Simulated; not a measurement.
KF (CsCl type, Pm-3m) under volume change, PBEsol (plane waves, PAW), scaled uniformly.

```csv
V (Å³/atom),E − E(relaxed) (meV/atom),P (GPa),gap on the k-mesh (eV)
14.583,___,___,___
15.064,7.8,2.79,7.16
15.545,1.8,1.26,6.90
16.025,0.0,-0.01,6.67
16.506,___,___,___
16.987,6.3,-1.96,6.25
17.468,13.3,-2.70,6.06
```

**Question.** Some entries are withheld; supply them.

**Answer.** 
- 16.506, E − E(relaxed) (meV/atom): 1.7
- 16.506, P (GPa): -1.07
- 16.506, gap on the k-mesh (eV): 6.45
- 14.583, E − E(relaxed) (meV/atom): 18.8
- 14.583, P (GPa): 4.62
- 14.583, gap on the k-mesh (eV): 7.42

**Question.** What does a third-order Birch–Murnaghan fit give for V₀, B₀ and B′?

**Answer.** V₀ = 16.02 Å³/atom, B₀ = 38.8 GPa, B′ = 5.0.

**Question.** How does the gap respond to pressure near equilibrium?

**Answer.** dE_g/d ln V ≈ -7.5 eV, so dE_g/dP = −(dE_g/d ln V)/B₀ ≈ 190 meV/GPa (for the gap sampled on this mesh).

The workflow started from a Materials Project entry (that database holds measured and hypothetical structures alike); the Crystallography Open Database copy checked does not list it. It is not the phase usual at ambient conditions (space group No. 225). Symmetry was held in the PBEsol relaxation; whether a distortion lowers the energy is not shown.

Potentials: the later of the program's two PAW sets.
